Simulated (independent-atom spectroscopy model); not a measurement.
## Angle-resolved photoemission from 0.51 nm SiC on MgO

Simulated: angle-resolved photoelectron peak ratio of a uniform film on a substrate, with effective attenuation lengths from TPP-2M inelastic mean free paths (nominal band gaps) corrected for elastic scattering by the single-scattering albedo, Dirac-Hartree-Slater cross sections, magic-angle geometry in the dipole approximation. Angles are from the surface normal. Film SiC (3.08 g/cm³) on MgO (3.58 g/cm³), photon energy 1486.7 eV, peaks C 1s (film) and Mg 1s (substrate).

Attenuation lengths: 2.35 nm for the film peak in the film, 0.523 nm for the substrate peak in the film and 0.545 nm in the substrate.

The ratio is R = R∞·[1 − exp(−d/(L_f cos θ))]/exp(−d/(L_s cos θ)), with L_f and L_s the first two lengths and R∞ = 0.3225 the ratio of the bulk signals, which holds the third.

```
emission angle (°)  film/substrate ratio
                 0                 0.167
                10                 0.172
                20                 0.188
                30                 0.221
                40                 0.285
                45                 0.339
                50                 0.422
                55                 0.557
```
